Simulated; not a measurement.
Starting cell, ZrRu (CsCl type):

```yaml
crystal:
  lattice:
    - [6.41672, 0.00000, 0.00000]
    - [3.20836, 3.20836, 0.00000]
    - [0.00000, 0.00000, 3.20836]
  atoms:
    - { symbol: Zr, position: [0.00000, 0.50000, 0.50000] }
    - { symbol: Zr, position: [0.50000, 0.50000, 0.50000] }
    - { symbol: Ru, position: [0.00000, 0.00000, 0.00000] }
    - { symbol: Ru, position: [0.50000, 0.00000, 0.00000] }
```

The atoms are displaced by Q × the pattern below (from a DFPT mode at M = (0.5, 0.5, 0.0), largest move 1; Q in Å), at fixed cell. It is one choice among 2 degenerate patterns. (q is in reciprocal vectors of the primitive cell; the cell shown is doubled to hold the pattern.)

```csv
atom,x,y,z
Zr1,0.000,1.000,0.000
Zr2,0.000,-1.000,0.000
Ru3,-0.500,0.000,0.000
Ru4,0.500,0.000,0.000
```

Computed with LDA (plane waves to 420 eV, PAW, scalar-relativistic). k mesh 14×14×14 (Γ-centred), Fermi-Dirac smearing 0.05 eV. The energy includes the smearing's −TS. With partly filled bands, energies and forces of such displacements shift with the k mesh and the smearing. ZrRu is run without spin polarisation. ZrRu was relaxed with its symmetry unable to fall. The zero of ΔE is the undisplaced structure.

### Question
Give the computed ΔE (meV/cell) and −dE/dQ from forces (eV/Å) at Q (Å) = -0.090, -0.060, 0.090, 0.120, 0.150, 0.180.

### Answer
| Q (Å) | ΔE (meV/cell) | −dE/dQ from forces (eV/Å) |
|---|---|---|
| -0.090 | 190 | 4.259 |
| -0.060 | 84 | 2.813 |
| 0.090 | 190 | -4.259 |
| 0.120 | 340 | -5.759 |
| 0.150 | 536 | -7.337 |
| 0.180 | 781 | -8.995 |

(For displaced atoms, the force is minus the slope of the energy, and its curvature is a force constant, which sets phonon frequencies.)
